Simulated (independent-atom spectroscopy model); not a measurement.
Calculated: angle-resolved photoelectron peak ratio of a uniform film on a substrate, with effective attenuation lengths from TPP-2M inelastic mean free paths (nominal band gaps) corrected for elastic scattering by the single-scattering albedo, Dirac-Hartree-Slater cross sections, magic-angle geometry in the dipole approximation. Angles are from the surface normal. Film WS₂ (6.93 g/cm³) on GaAs (5.32 g/cm³), photon energy 9251.7 eV, peaks W 3p3/2 (film) and As 2s (substrate).

Attenuation lengths: 8.25 nm for the film peak in the film, 9.04 nm for the substrate peak in the film and 11.0 nm in the substrate.

Q: The model is R = R∞·[1 − exp(−d/(L_f cos θ))]/exp(−d/(L_s cos θ)), with L_f and L_s the lengths of the film and substrate peaks in the film, and R∞ = 1.908 the ratio of the two bulk signals. How thick is the film?

| emission angle (°) | film/substrate ratio |
| --- | --- |
| 0 | 1.21 |
| 10 | 1.23 |
| 20 | 1.31 |
| 30 | 1.45 |
| 40 | 1.70 |
| 45 | 1.89 |
| 50 | 2.15 |
| 55 | 2.52 |

A: d = 4.2 nm. At normal emission 1 − exp(−d/L_f) = 0.399 and exp(−d/L_s) = 0.628, which gives R ≈ 1.21.
